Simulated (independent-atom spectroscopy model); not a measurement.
Model calculation of the angle-resolved photoelectron peak ratio of a uniform film on a substrate, with effective attenuation lengths from TPP-2M inelastic mean free paths (nominal band gaps) corrected for elastic scattering by the single-scattering albedo, Dirac-Hartree-Slater cross sections, magic-angle geometry in the dipole approximation. Angles are from the surface normal. Film AlAs (3.57 g/cm³) on Si (2.33 g/cm³), photon energy 9251.7 eV, peaks As 2s (film) and Si 1s (substrate).

Attenuation lengths: 12.0 nm for the film peak in the film, 11.6 nm for the substrate peak in the film and 12.1 nm in the substrate.

Q: The model is R = R∞·[1 − exp(−d/(L_f cos θ))]/exp(−d/(L_s cos θ)), with L_f and L_s the lengths of the film and substrate peaks in the film, and R∞ = 0.6096 the ratio of the two bulk signals. How thick is the film?

```
emission angle (°)  film/substrate ratio
                 0                 0.445
                10                 0.454
                20                 0.483
                30                 0.540
                40                 0.640
                45                 0.718
                50                 0.827
                55                 0.986
```

A: d = 6.5 nm. At normal emission 1 − exp(−d/L_f) = 0.417 and exp(−d/L_s) = 0.571, which gives R ≈ 0.445.
